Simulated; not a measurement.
# Li: stiffness from a series of strains

```
CELL_PARAMETERS angstrom
1.55050 0.89518 7.58830
-1.55050 0.89518 7.58830
0.00000 -1.79036 7.58830
ATOMIC_POSITIONS crystal
Li 0.00000 0.00000 0.00000
Li 0.22200 0.22200 0.22200
Li 0.77800 0.77800 0.77800
```

Atom numbers follow the list: Li1, Li2, Li3.

Conventional cell: a = 3.101 Å, b = 3.101 Å, c = 22.765 Å, α = 90.00°, β = 90.00°, γ = 120.00°. Around Li (atom 1) lie 12 Li at 3.10 Å. Li (atom 2) has 12 Li at 3.09 to 3.10 Å as nearest neighbours.

The cell is a measured one (Crystallography Open Database entry 9017802); the temperature and pressure of the measurement aren't taken into account, and nothing was relaxed.

Method: DFT, PBEsol, all-electron LAPW, scalar-relativistic.

Numerical set-up: a Γ-centred 12×12×12 k mesh, Fermi–Dirac smearing of 0.05 eV, basis error target 1 meV/atom, no spin polarisation.

The strain is applied along the Cartesian axes of the cell as listed (γ is the engineering shear, twice εxy = εyz = εzx). Fractional coordinates are held (clamped ions).

σ is the change of stress from the unstrained cell, whose pressure is -0.53 GPa (positive in compression); in σ tension is positive, so slopes are stress–strain coefficients at that pressure. In a metal the k mesh adds noise.

Only quantities that a quadratic follows smoothly over the whole series are listed; rougher ones are left out.

| γ | σxy (GPa) | σyz (GPa) |
| --- | --- | --- |
| -0.0300 | -0.29 | -0.14 |
| -0.0100 | -0.10 | -0.06 |
| 0.0000 | 0.00 | 0.00 |
| 0.0100 | 0.10 | 0.05 |
| 0.0200 | 0.19 | 0.10 |
| 0.0300 | 0.30 | 0.15 |

Fit the series and read off the stiffness at zero strain.

Least-squares fits y = p0 + p1 x + p2 x² to the rows give σxy (GPa): p1 = 9.79, p2 = 6; σyz (GPa): p1 = 4.91, p2 = 9.5.

One run, at γ = -0.0200, is withheld. Predict its row.

The fits give -0.20, -0.10; the run gave -0.20, -0.10.

Cost: 7 timed runs behind this (inputs of 3 atoms) took 7.6 to 26 s of wall time each (median 22 s), on one thread of Intel Xeon Platinum 8375C (Ice Lake) or Intel Xeon Platinum 8488C (Sapphire Rapids). Launch command: `dft run input.yaml --threads 1 --pin off --max-ram 6144MiB --backend cpu --events-out ev --progress --plain --runs-dir out`. The hosts were shared with other jobs. The program was a development build.
